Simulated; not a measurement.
AlN:
```yaml
crystal:
  lattice:
    - [0.00000, 2.02266, 2.02266]
    - [2.02266, 0.00000, 2.02266]
    - [2.02266, 2.02266, 0.00000]
  atoms:
    - { symbol: Al, position: [0.00000, 0.00000, 0.00000] }
    - { symbol: N, position: [0.50000, 0.50000, 0.50000] }
```

Tensor components refer to the Cartesian frame of this cell.

Problem. Give the high-frequency dielectric tensor and the Born effective charge tensors of the independent atoms from DFPT, PBEsol (plane waves, PAW).

Solution. 
ε∞:
```
5.17  0.00  0.00
0.00  5.17  0.00
0.00  0.00  5.17
```
Z* of atom 1 (Al), rows: field, columns: displacement, in e:
```
2.97  0.00  0.00
0.00  2.97  0.00
0.00  0.00  2.97
```
Z* of atom 2 (N), rows: field, columns: displacement, in e:
```
-2.97   0.00   0.00
 0.00  -2.97   0.00
 0.00   0.00  -2.97
```

Space group Fm-3m (rock salt). This is a known high-pressure phase of the composition, computed here at zero pressure and temperature. The cell was relaxed with PBEsol under the symmetry of its start; whether a distortion lowers the energy is not shown. The volume moved by -16 % from the start of the relaxation.

Potentials: the later of the program's two PAW sets.
